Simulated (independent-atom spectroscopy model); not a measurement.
# X-ray reflectivity of Pt / SrTiO₃

Calculated: specular X-ray reflectivity by Parratt recursion with Névot-Croce roughness and Henke factors; no beam divergence or background; θ is the grazing angle of incidence, not 2θ. Photon energy 8047.8 eV; layers from the top.

| layer | density (g/cm³) | thickness (nm) | roughness of its top (nm) |
| --- | --- | --- | --- |
| Pt | 18.82 | 6.32 | 0.54 |
| SrTiO₃ | 5.12 | substrate | 0.41 |

```tsv
θ (°)	log₁₀ R
0.1	-0.02
0.15	-0.03
0.2	-0.04
0.25	-0.05
0.3	-0.06
0.35	-0.10
0.4	-0.15
0.45	-0.20
0.5	-0.29
0.55	-0.40
0.6	-0.55
0.65	-0.75
0.7	-1.02
0.75	-1.37
0.8	-1.83
0.85	-2.47
0.9	-2.93
0.95	-2.57
1	-2.31
1.05	-2.20
1.1	-2.18
1.15	-2.22
1.2	-2.32
1.25	-2.47
1.3	-2.67
1.35	-2.95
1.4	-3.34
1.45	-3.94
1.5	-4.91
1.55	-4.23
1.6	-3.77
1.65	-3.55
1.7	-3.45
1.75	-3.42
1.8	-3.45
1.85	-3.53
1.9	-3.66
1.95	-3.84
2	-4.09
2.05	-4.43
```

The reflectivity stays below one half from 0.55° on. Away from its ends the grid shows 2 minima deeper than 0.02 in log₁₀ R, and log₁₀ R is -4.4 at 2.05°.
